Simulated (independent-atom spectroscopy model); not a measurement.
Model calculation of the angle-resolved photoelectron peak ratio of a uniform film on a substrate, with effective attenuation lengths from TPP-2M inelastic mean free paths (nominal band gaps) corrected for elastic scattering by the single-scattering albedo, Dirac-Hartree-Slater cross sections, magic-angle geometry in the dipole approximation. Angles are from the surface normal. Film La₂O₃ (5.78 g/cm³) on SrTiO₃ (5.12 g/cm³), photon energy 1486.7 eV, peaks La 3d5/2 (film) and Ti 2p3/2 (substrate).

Attenuation lengths: 1.16 nm for the film peak in the film, 1.68 nm for the substrate peak in the film and 1.69 nm in the substrate.

Question: The model is R = R∞·[1 − exp(−d/(L_f cos θ))]/exp(−d/(L_s cos θ)), with L_f and L_s the lengths of the film and substrate peaks in the film, and R∞ = 4.692 the ratio of the two bulk signals. How thick is the film?

```
emission angle (°)  film/substrate ratio
                 0                  10.8
                10                  11.1
                20                  11.9
                30                  13.5
                40                  16.6
                45                  19.1
                50                  22.7
                55                  28.5
```

Answer: d = 1.8 nm. At normal emission 1 − exp(−d/L_f) = 0.789 and exp(−d/L_s) = 0.342, which gives R ≈ 10.8.
